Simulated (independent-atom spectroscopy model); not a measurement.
# Ion backscattering of Dy₂Fe₁₇

Material: Dy₂Fe₁₇, density 8.212 g/cm³ (from a DFT-relaxed cell). Simulated ion backscattering from a thin film (Rutherford cross sections with L'Ecuyer screening, mean atomic weights, no energy loss or resonances); ideal resolution, and atoms about as light as the ion give no peak.

Conditions: 2 MeV ⁴He ions, scattering angle 165°.

| energy (keV) | assignment | relative intensity | kinematic factor | cross section (b/sr) |
| --- | --- | --- | --- | --- |
| 1508 | Fe | 100.0 | 0.7540 | 0.894 |
| 1815 | Dy | 75.8 | 0.9077 | 5.76 |
